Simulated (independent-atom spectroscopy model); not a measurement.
# Angle-resolved photoemission from 0.78 nm CaF₂ on GaN

Model calculation of the angle-resolved photoelectron peak ratio of a uniform film on a substrate, with effective attenuation lengths from TPP-2M inelastic mean free paths (nominal band gaps) corrected for elastic scattering by the single-scattering albedo, Dirac-Hartree-Slater cross sections, magic-angle geometry in the dipole approximation. Angles are from the surface normal. Film CaF₂ (2.88 g/cm³) on GaN (6.15 g/cm³), photon energy 1486.7 eV, peaks F 1s (film) and Ga 2p3/2 (substrate).

Attenuation lengths: 2.17 nm for the film peak in the film, 1.15 nm for the substrate peak in the film and 0.707 nm in the substrate.

The ratio is R = R∞·[1 − exp(−d/(L_f cos θ))]/exp(−d/(L_s cos θ)), with L_f and L_s the first two lengths and R∞ = 0.6412 the ratio of the bulk signals, which holds the third.

| emission angle (°) | film/substrate ratio |
| --- | --- |
| 0 | 0.382 |
| 10 | 0.391 |
| 20 | 0.420 |
| 30 | 0.477 |
| 40 | 0.583 |
| 45 | 0.668 |
| 50 | 0.790 |
| 55 | 0.976 |
